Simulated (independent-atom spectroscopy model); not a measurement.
# Eu₃As₄: ion backscattering

Material: Eu₃As₄, density 6.767 g/cm³ (from a DFT-relaxed cell). Simulated ion backscattering from a thin film (Rutherford cross sections with L'Ecuyer screening, mean atomic weights, no energy loss or resonances); ideal resolution, and atoms about as light as the ion give no peak.

Conditions: 2 MeV ⁴He ions, scattering angle 150°.

| energy (keV) | assignment | relative intensity | kinematic factor | cross section (b/sr) |
| --- | --- | --- | --- | --- |
| 1638 | As | 36.7 | 0.8191 | 1.60 |
| 1813 | Eu | 100.0 | 0.9064 | 5.83 |
